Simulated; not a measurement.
Co (dhcp (α-La type)), relaxed with PBE (plane waves, PAW): a = b = 2.4948 Å, c = 8.0829 Å, α = β = 90.00°, γ = 120.00°.

```
Property                                                                       Result
---------------------------  --------------------------------------------------------
B₀ by P(V) fit (GPa)                                                              212
spin order and moments (μB)  ferromagnetic; net 1.64 per atom; largest site about 1.7
```

**Question.** The same phase is relaxed and computed with r²SCAN in the same code. What are the cell and these values now?

**Answer.** a = b = 2.4722 Å, c = 8.0728 Å, α = β = 90.00°, γ = 120.00°.

* **B₀ by P(V) fit (GPa)**: 217
* **spin order and moments (μB)**: ferromagnetic; net 1.78 per atom; largest site about 1.9

Spin orders computed, not proven ground states: Co, dhcp (α-La type) with PBE ferromagnetic; Co, dhcp (α-La type) with r²SCAN ferromagnetic. Not the usual ambient phase: Co, dhcp (α-La type). All cells were relaxed under the symmetry of their starts (and spin orders); stability against distortions was not tested throughout.

Potentials: the earlier of the program's two PAW sets. The files were generated under PBE; for other functionals the program regenerates the frozen cores, and for LDA and PBEsol the local potential too.

The program is a plane-wave DFT code.
